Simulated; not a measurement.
Ti$_{2}$AlN in space group P6_3/mmc (No. 194; Ti on 4f, Al on 2d, N on 2a) under volume change, the unnamed program at the PBEsol level (PAW), shape and atoms relaxed at each volume.

| V (Å³/atom) | E − E(relaxed) (meV/atom) | P (GPa) |
|---|---|---|
| 11.714 | ? | ? |
| 12.100 | 26.5 | 11.61 |
| 12.487 | 6.3 | 5.34 |
| 12.873 | 0.0 | 0.00 |
| 13.259 | ? | ? |
| 13.645 | 21.5 | -8.46 |
| 14.031 | 45.9 | -11.77 |

### Question
Complete the blanks.

### Answer

- 13.259, E − E(relaxed) (meV/atom): 5.6
- 13.259, P (GPa): -4.58
- 11.714, E − E(relaxed) (meV/atom): 63.1
- 11.714, P (GPa): 18.97

### Question
What does a third-order Birch–Murnaghan fit give for V₀, B₀ and B′?

### Answer
V₀ = 12.87 Å³/atom, B₀ = 164 GPa, B′ = 4.3.

The workflow started from a Materials Project entry (that database holds measured and hypothetical structures alike); the Crystallography Open Database copy checked does not list it. Whether it is the stable phase at ambient conditions was not checked. The cell was relaxed with PBEsol under the symmetry of its start; whether a distortion lowers the energy is not shown. No spin polarisation was allowed.

Potentials: the earlier of the program's two PAW sets. The files were generated under PBE; for other functionals the program regenerates the frozen cores, and for LDA and PBEsol the local potential too.
